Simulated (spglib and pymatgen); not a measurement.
Data:

```cif
data_Ba8Si16
_chemical_formula_sum 'Ba8 Si16'
_space_group_name_H-M_alt 'P 1'
_space_group_IT_number 1
_cell_length_a 9.02692
_cell_length_b 6.78727
_cell_length_c 11.64515
_cell_angle_alpha 90.000
_cell_angle_beta 90.000
_cell_angle_gamma 90.000
loop_
_space_group_symop_operation_xyz
  'x, y, z'
loop_
_atom_site_label
_atom_site_type_symbol
_atom_site_fract_x
_atom_site_fract_y
_atom_site_fract_z
_atom_site_occupancy
Ba1 Ba 0.84074 0.25000 0.90498 1
Ba2 Ba 0.15926 0.75000 0.09502 1
Ba3 Ba 0.65926 0.75000 0.40498 1
Ba4 Ba 0.34074 0.25000 0.59502 1
Ba5 Ba 0.01451 0.25000 0.30720 1
Ba6 Ba 0.98549 0.75000 0.69280 1
Ba7 Ba 0.48549 0.75000 0.80720 1
Ba8 Ba 0.51451 0.25000 0.19280 1
Si1 Si 0.80496 0.57403 0.14401 1
Si2 Si 0.19504 0.42597 0.85599 1
Si3 Si 0.69504 0.42597 0.64401 1
Si4 Si 0.30496 0.57403 0.35599 1
Si5 Si 0.30496 0.92597 0.35599 1
Si6 Si 0.69504 0.07403 0.64401 1
Si7 Si 0.19504 0.07403 0.85599 1
Si8 Si 0.80496 0.92597 0.14401 1
Si9 Si 0.30090 0.75000 0.53314 1
Si10 Si 0.69910 0.25000 0.46686 1
Si11 Si 0.19910 0.25000 0.03314 1
Si12 Si 0.80090 0.75000 0.96686 1
Si13 Si 0.08567 0.75000 0.41042 1
Si14 Si 0.91433 0.25000 0.58958 1
Si15 Si 0.41433 0.25000 0.91042 1
Si16 Si 0.58567 0.75000 0.08958 1
```

Task: Reduce this cell to its standard setting and name the space group.

Result: Orthorhombic, point group mmm, Pearson symbol oP24; the primitive cell holds 24 atoms. Sites, in one of the equivalent choices of origin:

Space group Pnma (No. 62); a = 9.027 Å, b = 6.787 Å, c = 11.645 Å, α = 90.00°, β = 90.00°, γ = 90.00°

```
atom  site  symmetry       x       y       z
----  ----  --------  ------  ------  ------
Ba      4c       .m.  0.1593  0.7500  0.0950
Ba      4c       .m.  0.0145  0.2500  0.3072
Si      8d         1  0.1950  0.0740  0.8560
Si      4c       .m.  0.1991  0.2500  0.0331
Si      4c       .m.  0.0857  0.7500  0.4104
```

The structure is the DFT-relaxed one (GGA, GGA+U or r2SCAN) of Materials Project entry mp-1477. (spglib and pymatgen; tolerance 0.01 Å.)
